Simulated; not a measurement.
A run. Input:

Input:
```yaml
crystal:
  lattice:
    - [2.367822236, 1.3670628054, 7.6720997233]
    - [-2.367822236, 1.3670628054, 7.6720997233]
    - [0.0, -2.7341256107, 7.6720997233]
  atoms:
    - { symbol: In, position: [0.9930594262, 0.9930594262, 0.9930594262] }
    - { symbol: Sb, position: [0.1209497868, 0.1209497868, 0.1209497868] }
    - { symbol: Sn, position: [0.505326306, 0.505326306, 0.505326306] }
    - { symbol: Sn, position: [0.6306974811, 0.6306974811, 0.6306974811] }
kpoints:
  mp_grid: { grid: [10, 10, 10] }
basis: { xc_grid: 2 }
hamiltonian:
  xc: pbe
  pseudopotentials: { paw: { folder: ./paw }, kind: paw }
scf:
  occupations: { method: gaussian, width: 0.05 }
relax:
  f_tol: 0.01
  max_steps: 60
  cell: { stress_tol: 0.004 }
output: { eigenvalues: true }
```

Output (shortened):

```
basis.fft_grid_basis auto: the FFT boxes are laid along the combinations [[1, 0, -1], [0, 1, -1], [0, 0, 1]] of the cell's own vectors, 4.736, 4.736 and 8.145 …
Pseudopotential: In, paw, valence charge 13
Pseudopotential: Sb, paw, valence charge 15
Pseudopotential: Sn, paw, valence charge 14
Functional definition: PBE
Crystal: 4 atoms, lattice volume = 149.006 Å³
Basis set: ecut = 420 eV, 2929 PW (Γ), FFT grids on a1−a3, a2−a3, a3, exchange–correlation on 64×64×120 points (8 copies of the dense FFT grid, shifted against one another)
Bands: 34, of which v1, the nominal top of the filled ones, is band 28 counted from 1 (27 counted from 0)
Symmetry: 6 space group operations
Space group: R3m (ITA 160), of the structure as read, at distance tolerance 5.3e-5 Å
k-points: 116 of 1000 (time reversal used)
SCF 1 converged in 11 iterations: F = -24130.890558 eV  dr2 = 3.12e-8
relax step   1: F+E_penalty+E_count = -24130.89055767 eV  Δ(F+E_penalty+E_count) = +0.000e0 eV  max|allowed force component| = 3.915e-2 eV/Å  Δτ_max = 0.0000 Å  P = +0.034 GPa  Ω = 149.006 Å³  (11 SCF iters, dr2 threshold 1.00e-7 eV, accepted)
Crystal: 4 atoms, lattice volume = 149.068 Å³
Basis set: ecut = 420 eV, 2923 PW (Γ), FFT grids on a1−a3, a2−a3, a3, exchange–correlation on 64×64×120 points (8 copies of the dense FFT grid, shifted against one another)
SCF 2 converged in 5 iterations: F = -24130.890735 eV  dr2 = 4.14e-8
relax step   2: F+E_penalty+E_count = -24130.89073501 eV  Δ(F+E_penalty+E_count) = -1.773e-4 eV  max|allowed force component| = 6.613e-2 eV/Å  Δτ_max = 0.0176 Å  P = -0.021 GPa  Ω = 149.068 Å³  energy of the carried Pulay correction = -4.563e-6 eV  (5 SCF …
Crystal: 4 atoms, lattice volume = 149.074 Å³
SCF 3 converged in 5 iterations: F = -24130.891183 eV  dr2 = 6.98e-9
relax step   3: F+E_penalty+E_count = -24130.89118348 eV  Δ(F+E_penalty+E_count) = -4.485e-4 eV  max|allowed force component| = 3.936e-3 eV/Å  Δτ_max = 0.0073 Å  P = -0.009 GPa  Ω = 149.074 Å³  energy of the carried Pulay correction = -4.998e-6 eV  (5 SCF …
Crystal: 4 atoms, lattice volume = 149.035 Å³
SCF 4 converged in 4 iterations: F = -24130.891192 eV  dr2 = 1.69e-9
relax step   4: F+E_penalty+E_count = -24130.89119173 eV  Δ(F+E_penalty+E_count) = -8.252e-6 eV  max|allowed force component| = 7.705e-4 eV/Å  Δτ_max = 0.0003 Å  P = -0.001 GPa  Ω = 149.035 Å³  energy of the carried Pulay correction = -2.151e-6 eV  (4 SCF …
Crystal: 4 atoms, lattice volume = 149.026 Å³
SCF 5 converged in 5 iterations: F = -24130.891193 eV  dr2 = 1.10e-11
relax step   5: F+E_penalty+E_count = -24130.89119272 eV  Δ(F+E_penalty+E_count) = -9.854e-7 eV  max|allowed force component| = 6.853e-5 eV/Å  Δτ_max = 0.0001 Å  P = +0.000 GPa  Ω = 149.026 Å³  energy of the carried Pulay correction = -1.499e-6 eV  (5 SCF …
Crystal: 4 atoms, lattice volume = 149.026 Å³
SCF 6 converged in 7 iterations: F = -24130.891195 eV  dr2 = 4.12e-14
relax step   6: F+E_penalty+E_count = -24130.89119480 eV  Δ(F+E_penalty+E_count) = -2.079e-6 eV  max|allowed force component| = 6.971e-5 eV/Å  Δτ_max = 0.0000 Å  P = +0.000 GPa  Ω = 149.026 Å³  stress off target by 3.35e-4 GPa  SCF on the basis re-selected at …
SCF converged after 7 iterations
Free energy (F): -24130.891195 eV
Harris-Foulkes:  -24130.891195 eV  (|F-HF|=7.28e-12)
Internal energy: -24130.889950 eV  (E = F + TS)
E sigma→0 (E₀):  -24130.890572 eV
Entropy (-TS):   -0.001245 eV (-0.311 meV/atom)
Fermi energy:    6.753738 eV
--- Per-component energies (eV) ---
  E_band       = -556.543193
  E_kinetic    = 714.123784
  E_local      = -5946.332563  (includes V_loc(G=0)·N_el)
  E_nonlocal   = 1006.165795
  E_hartree    = 2644.619102
  E_xc         = -491.164477
  E_vxc        = -337.422484  (∫ρ·V_xc dr)
  E_paw        = -17492.069505  (= ΣΔE_a)
  E_vpaw       = -1282.316808  (= ΣTr[D̂ρ^β])
  E_aug_tail   = 0.000878  (compensation charges beyond the density's cutoff)
  E_ewald      = -4566.232963
  E_smearing   = -0.001245  (= −TS)
  E_closure    =  0.000000  (closes the sum)
  Σ components = -24130.891195   (vs F -24130.891195, Δ=0.00e0)
--- Forces (eV/Å), atoms counted from 1 ---
  atom   1  In     0.00000000     0.00000000    -0.00001104
  atom   2  Sb     0.00000000     0.00000000    -0.00001763
  atom   3  Sn     0.00000000     0.00000000    -0.00004100
  atom   4  Sn     0.00000000     0.00000000     0.00006972
  max |Σ_I F_I| component: 5.19e-8 eV/Å
--- Stress (GPa, compression-positive) ---
        0.000335       0.000000       0.000000
        0.000000       0.000335       0.000000
        0.000000       0.000000       0.000108
  P = ⅓ Tr σ = 0.0003 GPa (0.003 kbar)
--- Band table (eV; the first three rows and the last of 116) ---
  k-point 0: bands = ["-22.3718", "-22.3718", "-22.3292", "-22.3292", "-22.3220", "-15.0271", "-15.0271", "-15.0181", "-14.9852", "-14.9852", "-14.3413", "-14.3279", "-14.3279", "-14.2923", "-14.2923", "-7.6708", "-7.6112", "-7.6112", "-7.5669", "-7.5669", …
  k-point 1: bands = ["-22.3718", "-22.3717", "-22.3292", "-22.3292", "-22.3220", "-15.0275", "-15.0266", "-15.0177", "-14.9855", "-14.9854", "-14.3411", "-14.3282", "-14.3280", "-14.2925", "-14.2921", "-7.6690", "-7.6124", "-7.6091", "-7.5675", "-7.5664", …
  k-point 2: bands = ["-22.3717", "-22.3714", "-22.3293", "-22.3292", "-22.3218", "-15.0285", "-15.0253", "-15.0166", "-14.9863", "-14.9857", "-14.3406", "-14.3289", "-14.3280", "-14.2931", "-14.2916", "-7.6645", "-7.6153", "-7.6039", "-7.5692", "-7.5645", …
  k-point 115: bands = ["-22.3718", "-22.3718", "-22.3292", "-22.3292", "-22.3220", "-15.0271", "-15.0271", "-15.0181", "-14.9852", "-14.9852", "-14.3413", "-14.3279", "-14.3279", "-14.2923", "-14.2923", "-7.6708", "-7.6112", "-7.6112", "-7.5669", "-7.5669", …
--- Relaxed structure (5 steps of the walk, 5 accepted, 1 SCFs on fresh bases) ---
  F+E_penalty+E_count = -24130.89119480 eV   max|allowed force component| = 6.971e-5 eV/Å   (the final SCF, on the basis selected at the relaxed cell)
  cell:  # Å, volume = 149.0264 Å³
    - [2.371060339828651, 1.3689323254815413, 7.6522166264233]
    - [-2.371060339828651, 1.3689323254815413, 7.6522166264233]
    - [0.0, -2.7378646509132127, 7.652216626432221]
  atoms:
    - { symbol: In, position: [0.9924297768900365, 0.9924297768900365, 0.9924297768900366] }
    - { symbol: Sb, position: [0.12081283219689813, 0.12081283219689813, 0.12081283219689812] }
    - { symbol: Sn, position: [0.5055588492303832, 0.5055588492303832, 0.5055588492303833] }
    - { symbol: Sn, position: [0.631231541782682, 0.631231541782682, 0.6312315417826819] }
```

Cost: around 5 core-minutes (rough) on shared cores.

The start of the workflow was typed in or built on a structure type; neither database checked (COD, Materials Project) lists it. Whether it is the stable phase at ambient conditions was not checked. Symmetry was held in the PBE relaxation; whether a distortion lowers the energy is not shown. Scalar-relativistic: spin–orbit coupling is off unless named, which matters more the heavier the elements.

Potentials: the earlier of the program's two PAW sets.

The program is a plane-wave DFT code.
